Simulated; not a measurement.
Sb:
```
CELL_PARAMETERS angstrom
      6.46122     0.00000     0.00000
      0.00000     6.46122     0.00000
      0.00000     0.00000    33.00000
ATOMIC_POSITIONS crystal
  Sb 0.00000 0.00000 0.50000
  Sb 0.50000 0.50000 0.50000
  Sb 0.15525 0.65525 0.54760
  Sb 0.84475 0.34475 0.54760
  Sb 0.34475 0.15525 0.45240
  Sb 0.65525 0.84475 0.45240
```
Free-standing layer in the xy plane with vacuum along z and no interaction between images.

Relaxed with r²SCAN+D4.

Q: Tabulate the total density of states from plane-wave PAW r²SCAN+D4.

A: States/eV per cell of 6 atoms, means over 0.25 eV bins, energy of the bin centre from the Fermi level.

| E (eV) | total |
|---|---|
| -7.85 | 4.75 |
| -7.60 | 0.47 |
| -7.35 | 0.00 |
| -7.10 | 0.00 |
| -6.85 | 0.00 |
| -6.60 | 0.00 |
| -6.35 | 0.00 |
| -6.10 | 0.00 |
| -5.85 | 0.00 |
| -5.60 | 0.00 |
| -5.35 | 0.00 |
| -5.10 | 0.00 |
| -4.85 | 0.00 |
| -4.60 | 1.93 |
| -4.35 | 13.17 |
| -4.10 | 2.09 |
| -3.85 | 9.83 |
| -3.60 | 3.73 |
| -3.35 | 3.85 |
| -3.10 | 4.59 |
| -2.85 | 3.59 |
| -2.60 | 3.45 |
| -2.35 | 4.33 |
| -2.10 | 4.90 |
| -1.85 | 6.38 |
| -1.60 | 2.16 |
| -1.35 | 0.00 |
| -1.10 | 0.00 |
| -0.85 | 0.66 |
| -0.60 | 1.66 |
| -0.35 | 2.41 |
| -0.10 | 3.50 |
| 0.15 | 4.15 |
| 0.40 | 6.58 |
| 0.65 | 6.15 |
| 0.90 | 5.45 |
| 1.15 | 3.81 |
| 1.40 | 5.84 |
| 1.65 | 3.97 |
| 1.90 | 2.75 |
| 2.15 | 7.76 |
| 2.40 | 5.56 |
| 2.65 | 2.10 |
| 2.90 | 2.63 |
| 3.15 | 3.35 |
| 3.40 | 4.93 |
| 3.65 | 3.79 |
| 3.90 | 4.38 |

Space group P-42_1m. The layer was typed in or built on a layer type; whether it exists free-standing was not checked. The cell was relaxed with r²SCAN+D4 under the symmetry of its start; whether a distortion lowers the energy is not shown. Scalar-relativistic: spin–orbit coupling is off unless named, which matters more the heavier the elements.

Potentials: the later of the program's two PAW sets.
